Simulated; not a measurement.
Relaxed-ion elastic tensor of MoPd (rock salt, Fm-3m) in GPa (Voigt order), plane-wave PAW r²SCAN; density 9.65 g/cm³, 17.41 Å³ per atom.

```
 278   137   137   0.0   0.0   0.0
 137   278   137   0.0   0.0   0.0
 137   137   278   0.0   0.0   0.0
 0.0   0.0   0.0  -6.4   0.0   0.0
 0.0   0.0   0.0   0.0  -6.4   0.0
 0.0   0.0   0.0   0.0   0.0  -6.4
```

**Question.** Is the crystal mechanically stable?

**Answer.** No: the smallest eigenvalue of C is -6.4 GPa.

The start of the workflow was typed in or built on a structure type; neither database checked (COD, Materials Project) lists it. Whether it is the stable phase at ambient conditions was not checked. Symmetry was held in the r²SCAN relaxation. At this level the phase is mechanically unstable. No spin polarisation was allowed. The volume moved by 15 % from the start of the relaxation. The cell is hypothetical, and with a negative shear constant it is not even metastable at this level. As this level gives no gap, shear constants depend on the k-mesh and smearing (Fermi–Dirac, 0.1 eV here).

Potentials: the earlier of the program's two PAW sets. The files were generated under PBE; for other functionals the program regenerates the frozen cores, and for LDA and PBEsol the local potential too.
